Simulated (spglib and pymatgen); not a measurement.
## Ti$_{2}$N: a form to analyse

```yaml
crystal:
  lattice:
    - [4.94233, 0.00000, 0.00000]
    - [0.00000, 4.94233, 0.00000]
    - [0.00000, 0.00000, 3.02971]
  atoms:
    - { symbol: Ti, position: [0.79701, 0.20299, 0.50000] }
    - { symbol: Ti, position: [0.20299, 0.79701, 0.50000] }
    - { symbol: Ti, position: [0.29701, 0.29701, 0.00000] }
    - { symbol: Ti, position: [0.70299, 0.70299, 0.00000] }
    - { symbol: N, position: [0.50000, 0.50000, 0.50000] }
    - { symbol: N, position: [0.00000, 0.00000, 0.00000] }
```

### Question
Write the same structure as an XYZ file.

### Answer

```xyz
6
Lattice="4.9423 0.0000 0.0000 0.0000 4.9423 0.0000 0.0000 0.0000 3.0297" Properties=species:S:1:pos:R:3 pbc="T T T"
Ti     3.9391     1.0032     1.5149
Ti     1.0032     3.9391     1.5149
Ti     1.4679     1.4679     0.0000
Ti     3.4744     3.4744     0.0000
N      2.4712     2.4712     1.5149
N      0.0000     0.0000     0.0000
```

The structure is the DFT-relaxed one (GGA, GGA+U or r2SCAN) of Materials Project entry mp-8282. By spglib and pymatgen, symprec 0.01 Å.
